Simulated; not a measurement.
A starting guess for Sb₂TeO₂:

```xyz
5
Lattice="-1.9036 1.9036 5.9735 1.9036 -1.9036 5.9735 1.9036 1.9036 -5.9735" Properties=species:S:1:pos:R:3 pbc="T T T"
Sb     0.0000     0.0000     4.2268
Sb     0.0000     0.0000     7.7201
O      0.0000     1.9036     2.9867
O      1.9036     0.0000     2.9867
Te     0.0000     0.0000     0.0000
```

Question: What pressure and largest force component does PBE in a plane-wave PAW code find here?

Answer: 8.0 GPa and 0.64 eV/Å.

Question: Cell and atoms are relaxed under the start's symmetry. What changes?

Answer: The volume grows by 10.7 % and the energy changes by -52 meV/atom; space group I4/mmm. Structure at the end of this first relaxation, on a 9×9×9 k-mesh:
```xyz
5
Lattice="-1.9505 1.9505 6.2974 1.9505 -1.9505 6.2974 1.9505 1.9505 -6.2974" Properties=species:S:1:pos:R:3 pbc="T T T"
Sb     0.0000     0.0000     4.3594
Sb     0.0000     0.0000     8.2354
O      0.0000     1.9505     3.1487
O      1.9505     0.0000     3.1487
Te     0.0000     0.0000     0.0000
```

A made-up cell: these elements were put on the sites of a structure type; neither database checked (COD, Materials Project) lists it. Whether it is the stable phase at ambient conditions was not checked. The cell was relaxed with PBE under the symmetry of its start; whether a distortion lowers the energy is not shown. Scalar-relativistic: spin–orbit coupling is off unless named, which matters more the heavier the elements.

Potentials: the earlier of the program's two PAW sets.
